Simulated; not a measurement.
## BiPO4 — ¹⁷O NMR of the central transition

Cell: a COD entry (perhaps calculated rather than measured), its atoms then relaxed with PBE in this cell.

Space group P2_1/m (No. 11); a = 4.7023, b = 7.0674, c = 4.8807 Å, β = 96.30°.

| site | Wyckoff | site symmetry | x | y | z |
| --- | --- | --- | --- | --- | --- |
| Bi | 2e | m | 0.1575 | 0.7500 | 0.1361 |
| P | 2e | m | 0.3205 | 0.2500 | 0.3703 |
| O5 | 2e | m | 0.2595 | 0.2500 | 0.6777 |
| O7 | 2e | m | 0.3508 | 0.7500 | 0.6221 |
| O9 | 4f | 1 | 0.1806 | 0.4211 | 0.2063 |

One atom of each set is listed.

Level of theory: DFT, r2SCAN, plane waves and PAW (field gradients read without the response of the frozen cores, which leaves them typically 4 to 6 % off), scalar-relativistic, 500 eV cutoff, Γ-centred 5×3×5 k-points, Fermi–Dirac smearing 0.02 eV.

¹⁷O has I = 5/2 and Q = -25.58 mb (Pyykkö 2018); at 11.7 T its Larmor frequency is ν₀ = 67.6 MHz. Only the quadrupole interaction is simulated: positions count from each site's isotropic chemical shift, and J coupling is left out, as are shift anisotropy and dipolar coupling, which fast spinning averages.

Problem. Give C_Q, η, the quadrupolar product P_Q = |C_Q|(1 + η²/3)^½, the second-order isotropic shift and the breadth of the pattern (fast magic-angle spinning) for each O site.

Solution. 

```
site                                                     first shell  C_Q (MHz)     η  P_Q (MHz)  δ_QIS (ppm)  breadth (kHz)
  O5  1 P at 1.56 Å, 1 Bi at 2.25 Å, angle 131°; also 1 Bi at 2.79 Å      -5.90  0.68       6.34        -52.8           8.20
  O7                         1 P at 1.54 Å; also 2 Bi at 2.45–2.76 Å      -4.98  0.79       5.48        -39.4           6.05
  O9                         1 P at 1.56 Å; also 2 Bi at 2.35–2.49 Å      -5.86  0.49       6.08        -48.6           7.62
```

δ_QIS = −(ν_Q²/30ν₀²)[I(I+1) − 3/4](1 + η²/3) × 10⁶ ppm with ν_Q = 3|C_Q|/[2I(2I−1)]; it falls as 1/B₀² in ppm, and the breadth as 1/B₀ in kHz.

At O9 V_zz points along its bond to P (within 1°).

The largest force is 0.6 eV/Å, so the atoms aren't at the calculated equilibrium and relaxing them would move these values. Without spin–orbit coupling the gradients at and beside Bi can be off by some per cent, at some sites by more.

The run behind this (12 atoms in its input) took 24 s (wall time) on one thread of Intel Xeon 6975P-C (Granite Rapids), with a peak memory of 0.82 GiB. Command: `dft run input.yaml --threads 1 --pin off --max-ram 3072MiB --backend cpu --events-out ev --progress --plain --runs-dir out`. The host was shared, so the time is rough. The program was a development build.
